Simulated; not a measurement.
AlRu:
```cif
data_AlRu
_chemical_formula_sum 'Al1 Ru1'
_space_group_name_H-M_alt 'Pm-3m'
_space_group_IT_number 221
_space_group_name_Hall '-P 4 2 3'
_cell_length_a 3.00397
_cell_length_b 3.00397
_cell_length_c 3.00397
_cell_angle_alpha 90.000
_cell_angle_beta 90.000
_cell_angle_gamma 90.000
loop_
_atom_site_label
_atom_site_type_symbol
_atom_site_symmetry_multiplicity
_atom_site_Wyckoff_symbol
_atom_site_fract_x
_atom_site_fract_y
_atom_site_fract_z
_atom_site_occupancy
Al1 Al 1 a 0.00000 0.00000 0.00000 1
Ru1 Ru 1 b 0.50000 0.50000 0.50000 1
```

Relaxed with PBE.

Task: Decompose the optical modes at the zone centre into irreducible representations, and say which are infrared and Raman allowed.

Result: Point group m-3m: Γ_opt = T1u. Infrared: T1u. Raman: none.

Task: Assign frequencies (DFPT, the unnamed program at the PBE level (PAW)).

Result: T1u 307 cm⁻¹.

The cell was relaxed with PBE under the symmetry of its start; phonons on a q-mesh show no instability. No spin polarisation was allowed. As this level gives no gap, phonon frequencies hold no LO–TO term and depend on the k-mesh and smearing (Fermi–Dirac, 0.1 eV here).

Potentials: the later of the program's two PAW sets.
